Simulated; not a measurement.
A starting guess for SiGe:

```yaml
crystal:
  lattice:
    - [4.02114, 0.00000, 0.00000]
    - [-2.01057, 3.48241, 0.00000]
    - [0.00000, 0.00000, 9.21224]
  atoms:
    - { symbol: Ge, position: [0.71980, 0.00000, 0.66667] }
    - { symbol: Ge, position: [0.00000, 0.71980, 0.33333] }
    - { symbol: Ge, position: [0.28020, 0.28020, 0.00000] }
    - { symbol: Si, position: [0.48890, 0.00000, 0.16667] }
    - { symbol: Si, position: [0.00000, 0.48890, 0.83333] }
    - { symbol: Si, position: [0.51110, 0.51110, 0.50000] }
```

Task: What pressure and largest force component does DFT-PBE with PAW potentials find here?

Result: -0.1 GPa and 1.97 eV/Å.

Task: Cell and atoms are relaxed under the start's symmetry. What changes?

Result: The volume shrinks by 8.4 % and the energy changes by -478 meV/atom; space group P6_222 (from P3_221). Structure at the end of this first relaxation, on a coarse k-mesh:
```yaml
crystal:
  lattice:
    - [4.00461, 0.00000, 0.00000]
    - [-2.00230, 3.46809, 0.00000]
    - [0.00000, 0.00000, 8.50938]
  atoms:
    - { symbol: Ge, position: [0.50019, 0.00000, 0.66667] }
    - { symbol: Ge, position: [0.00000, 0.50019, 0.33333] }
    - { symbol: Ge, position: [0.49981, 0.49981, 0.00000] }
    - { symbol: Si, position: [0.50018, 0.00000, 0.16667] }
    - { symbol: Si, position: [0.00000, 0.50018, 0.83333] }
    - { symbol: Si, position: [0.49982, 0.49982, 0.50000] }
```

The cell is a constructed one: a structure type filled with these elements; neither database checked (COD, Materials Project) lists it. Whether it is the stable phase at ambient conditions was not checked. Symmetry was held in the PBE relaxation; whether a distortion lowers the energy is not shown. In the relaxed cell each atom has four nearest neighbours of the other element, so the crystal is a three-dimensional covalent network and not a packing of separate chains.

Potentials: the later of the program's two PAW sets.
